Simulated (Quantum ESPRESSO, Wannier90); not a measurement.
# Tight-binding from DFT: SiO$_{2}$ (Fd-3m)

Structure: Materials Project mp-8352, symmetrised, not relaxed again. COD (Crystallography Open Database) has the formula in 34 space groups, this one among them (matched by group alone). Computed values, not measurements, from PBEsol: Quantum ESPRESSO (norm-conserving PseudoDojo potentials, cutoff 68 Ry, no spin polarisation, no spin-orbit coupling) on a Γ-centred 6×6×6 mesh, then Wannier90. Density: 8×8×8 mesh, cold smearing 0.01 Ry.

On the energy scale of pw.x, whose zero is arbitrary, the valence-band maximum lies at 0.15 eV.

Input w.win:

```
num_bands = 16
num_wann = 16
exclude_bands = 17-37
num_iter = 800
conv_tol = 1.0e-6
conv_window = 4
write_hr = true
write_u_matrices = true
auto_projections = true
begin unit_cell_cart
ang
    0.0000000000    3.6993650000    3.6993650000
    3.6993650000    0.0000000000    3.6993650000
    3.6993650000    3.6993650000    0.0000000000
end unit_cell_cart
begin atoms_frac
Si  -0.2500000000 -0.2500000000 -0.2500000000
Si   0.5000000000  0.5000000000  0.5000000000
O   -0.3750000000 -0.3750000000  0.1250000000
O   -0.3750000000  0.1250000000 -0.3750000000
O   -0.3750000000 -0.3750000000 -0.3750000000
O    0.1250000000 -0.3750000000 -0.3750000000
end atoms_frac
mp_grid = 6 6 6
begin kpoints
0.0000000000 0.0000000000 0.0000000000
0.0000000000 0.0000000000 0.1666666667
0.0000000000 0.0000000000 0.3333333333
... (213 more lines: the 6x6x6 mesh through Gamma)
end kpoints
```

Input of pw2wannier90.x that gives the overlap and projection files (equivalent; here they were cut from one run over all bands):

```
&inputpp
  outdir = './out'
  prefix = 'pwscf'
  seedname = 'w'
  write_amn = .true.
  write_mmn = .true.
  scdm_proj = .true.
  scdm_entanglement = 'isolated'
/
```

Output w.wout (banner and timings cut):

```
                                    ------
                                    SYSTEM
                                    ------

                              Lattice Vectors (Ang)
                    a_1     0.000000   3.699365   3.699365
                    a_2     3.699365   0.000000   3.699365
                    a_3     3.699365   3.699365   0.000000

                   Unit Cell Volume:     101.25385  (Ang^3)

                        Reciprocal-Space Vectors (Ang^-1)
                    b_1    -0.849225   0.849225   0.849225
                    b_2     0.849225  -0.849225   0.849225
                    b_3     0.849225   0.849225  -0.849225

 *----------------------------------------------------------------------------*
 |   Site       Fractional Coordinate          Cartesian Coordinate (Ang)     |
 +----------------------------------------------------------------------------+
 | si   1  -0.25000  -0.25000  -0.25000   |   -1.84968  -1.84968  -1.84968    |
 | si   2   0.50000   0.50000   0.50000   |    3.69936   3.69936   3.69936    |
 | o    1  -0.37500  -0.37500   0.12500   |   -0.92484  -0.92484  -2.77452    |
 | o    2  -0.37500   0.12500  -0.37500   |   -0.92484  -2.77452  -0.92484    |
 | o    3  -0.37500  -0.37500  -0.37500   |   -2.77452  -2.77452  -2.77452    |
 | o    4   0.12500  -0.37500  -0.37500   |   -2.77452  -0.92484  -0.92484    |
 *----------------------------------------------------------------------------*
                                ------------
                                K-POINT GRID
                                ------------

             Grid size =  6 x  6 x  6      Total points =  216

 *---------------------------------- MAIN ------------------------------------*
 |  Number of Wannier Functions               :                16             |
 |  Number of Objective Wannier Functions     :                16             |
 |  Number of input Bloch states              :                16             |
 |  Output verbosity (1=low, 5=high)          :                 1             |
 |  Timing Level (1=low, 5=high)              :                 1             |
 |  Optimisation (0=memory, 3=speed)          :                 3             |
 |  Length Unit                               :               Ang             |
 |  Post-processing setup (write *.nnkp)      :                 F             |
 |  Using Gamma-only branch of algorithms     :                 F             |
 *----------------------------------------------------------------------------*
 *------------------------------- WANNIERISE ---------------------------------*
 |  Total number of iterations                :               800             |
 |  Number of CG steps before reset           :                 5             |
 |  Trial step length for line search         :             2.000             |
 |  Convergence tolerence                     :         0.100E-05             |
 |  Convergence window                        :                 4             |
 |  Iterations between writing output         :                 1             |
 |  Iterations between backing up to disk     :               100             |
 |  Write r^2_nm to file                      :                 F             |
 |  Write xyz WF centres to file              :                 F             |
 |  Write on-site energies <0n|H|0n> to file  :                 F             |
 |  Use guiding centre to control phases      :                 F             |
 |  Use phases for initial projections        :                 F             |
 *----------------------------------------------------------------------------*
 *-------------------------------- PLOTTING ----------------------------------*
 |  Plotting Hamiltonian in WF basis          :                 T             |
 *----------------------------------------------------------------------------*

       ... (k-mesh section left out)

 Starting a new Wannier90 calculation ...

 Reading overlaps from w.mmn

 Reading projections from w.amn

 *------------------------------- WANNIERISE ---------------------------------*
 +--------------------------------------------------------------------+<-- CONV
 | Iter  Delta Spread     RMS Gradient      Spread (Ang^2)            |<-- CONV
 +--------------------------------------------------------------------+<-- CONV

 ------------------------------------------------------------------------------
 Initial State
  WF centre and spread    1  ( -0.673189, -1.066302, -2.643575 )     0.63465467
  WF centre and spread    2  ( -3.026106, -1.055384, -1.066025 )     0.63482125
  WF centre and spread    3  ( -2.643757, -2.633352, -3.026133 )     0.63398861
  WF centre and spread    4  ( -1.066202, -2.643684, -0.673210 )     0.63549825
  WF centre and spread    5  ( -2.546287, -2.946215, -2.628092 )     0.63031061
  WF centre and spread    6  ( -1.071196, -0.753211, -2.546348 )     0.63080166
  WF centre and spread    7  ( -0.753106, -2.546060, -1.071641 )     0.63207515
  WF centre and spread    8  ( -2.627706, -1.153368, -0.753101 )     0.63169240
  WF centre and spread    9  ( -1.163535, -1.170106, -2.886398 )     0.58490909
  WF centre and spread   10  ( -2.886415, -2.529220, -2.535784 )     0.58469814
  WF centre and spread   11  ( -1.170106, -2.886298, -1.163380 )     0.58503771
  WF centre and spread   12  ( -2.535912, -0.813036, -1.170139 )     0.58474983
  WF centre and spread   13  ( -0.709259, -3.022677, -0.790620 )     0.60423570
  WF centre and spread   14  ( -3.022619, -2.990308, -2.908618 )     0.60064228
  WF centre and spread   15  ( -2.908671, -0.676617, -0.709187 )     0.60198128
  WF centre and spread   16  ( -0.790691, -0.709081, -3.022525 )     0.60288621
  Sum of centres and spreads (-29.594755,-29.594919,-29.594777 )     9.81298282

      0     0.981E+01     0.0000000000        9.8129827411  <-- CONV
        O_D=      0.0031697 O_OD=      2.0558374 O_TOT=      9.8129827 <-- SPRD
 ------------------------------------------------------------------------------
      1    -0.907E-01     0.1391196455        9.7223159184  <-- CONV
        O_D=      0.0046141 O_OD=      1.9637262 O_TOT=      9.7223159 <-- SPRD
      2    -0.250E-01     0.1263248407        9.6972759658  <-- CONV
        O_D=      0.0032082 O_OD=      1.9400921 O_TOT=      9.6972760 <-- SPRD
      3    -0.989E-02     0.1222861658        9.6873877401  <-- CONV
        O_D=      0.0012764 O_OD=      1.9321357 O_TOT=      9.6873877 <-- SPRD
      4    -0.550E-02     0.0811151540        9.6818908891  <-- CONV
        O_D=      0.0001175 O_OD=      1.9277978 O_TOT=      9.6818909 <-- SPRD
      5    -0.198E-02     0.0529688023        9.6799119626  <-- CONV
        O_D=      0.0000857 O_OD=      1.9258506 O_TOT=      9.6799120 <-- SPRD
       ... (lines left out)
    100    -0.617E-05     0.0024327661        9.6407755565  <-- CONV
        O_D=      0.0000108 O_OD=      1.8867891 O_TOT=      9.6407756 <-- SPRD
       ... (lines left out)
    200    -0.104E-05     0.0008839304        9.6405306826  <-- CONV
        O_D=      0.0000105 O_OD=      1.8865446 O_TOT=      9.6405307 <-- SPRD
       ... (lines left out)
    222    -0.620E-06     0.0008671494        9.6404962730  <-- CONV
        O_D=      0.0000104 O_OD=      1.8865102 O_TOT=      9.6404963 <-- SPRD
    223    -0.616E-06     0.0010004965        9.6404956574  <-- CONV
        O_D=      0.0000104 O_OD=      1.8865096 O_TOT=      9.6404957 <-- SPRD
    224    -0.980E-06     0.0008605807        9.6404946775  <-- CONV
        O_D=      0.0000105 O_OD=      1.8865085 O_TOT=      9.6404947 <-- SPRD
             <<<     Delta < 1.000E-06  over  4 iterations     >>>
             <<< Wannierisation convergence criteria satisfied >>>
 Final State
  WF centre and spread    1  ( -0.703367, -1.073890, -2.637127 )     0.64973464
  WF centre and spread    2  ( -2.996045, -1.062258, -1.073770 )     0.64971503
  WF centre and spread    3  ( -2.637115, -2.625563, -2.996018 )     0.64972233
  WF centre and spread    4  ( -1.073744, -2.637021, -0.703331 )     0.64973163
  WF centre and spread    5  ( -2.539849, -2.929209, -2.625215 )     0.63058044
  WF centre and spread    6  ( -1.074102, -0.770163, -2.539837 )     0.63058815
  WF centre and spread    7  ( -0.770187, -2.539915, -1.074263 )     0.63065860
  WF centre and spread    8  ( -2.625141, -1.159553, -0.770249 )     0.63062133
  WF centre and spread    9  ( -1.155313, -1.168520, -2.860008 )     0.59952938
  WF centre and spread   10  ( -2.859980, -2.530745, -2.544127 )     0.59950582
  WF centre and spread   11  ( -1.168639, -2.860018, -1.155155 )     0.59950562
  WF centre and spread   12  ( -2.544201, -0.839307, -1.168616 )     0.59951490
  WF centre and spread   13  ( -0.687025, -3.060722, -0.766913 )     0.53025381
  WF centre and spread   14  ( -3.060734, -3.012311, -2.932455 )     0.53028898
  WF centre and spread   15  ( -2.932429, -0.638691, -0.686963 )     0.53027210
  WF centre and spread   16  ( -0.766882, -0.687034, -3.060710 )     0.53027199
  Sum of centres and spreads (-29.594753,-29.594920,-29.594754 )     9.64049476

         Spreads (Ang^2)       Omega I      =     7.753975637
        ================       Omega D      =     0.000010498
                               Omega OD     =     1.886508543
    Final Spread (Ang^2)       Omega Total  =     9.640494677
```
